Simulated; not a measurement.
Data:

AlN:
```xyz
2
Lattice="0.0000 2.0223 2.0223 2.0223 0.0000 2.0223 2.0223 2.0223 0.0000" Properties=species:S:1:pos:R:3 pbc="T T T"
Al     2.0223     2.0223     2.0223
N      0.0000     0.0000     0.0000
```

This is the PBEsol-relaxed structure.

Question: All from the unnamed program at the PBEsol level (PAW), unless another level is named. Estimate the hole effective mass, band 1 of 3 at the edge.

Answer: 0.91 along [100], 6.1 along [110], 2.1 along [111] (mₑ).

Question: Next, the HSE06 gap on the PBEsol cell?

Answer: 6.03 eV.

Question: Give the formation energy from the elements (no fitted shifts).

Answer: -1359 meV/atom.

Question: What about the weight of the conduction-edge state by species (Voronoi cells)?

Answer: Al 70 %, N 30 %.

Question: Give the weight of the valence-edge state by species (Voronoi cells).

Answer: N 90 %, Al 10 %.

Space group Fm-3m (rock salt). This is a known high-pressure phase of the composition, computed here at zero pressure and temperature. The cell was relaxed with PBEsol under the symmetry of its start; phonons on a q-mesh show no instability. The volume moved by -16 % from the start of the relaxation. The references are the lowest solids computed at this level, not always the standard phases (solids in place of the gases).

Potentials: the earlier of the program's two PAW sets. The files were generated under PBE; for other functionals the program regenerates the frozen cores, and for LDA and PBEsol the local potential too.
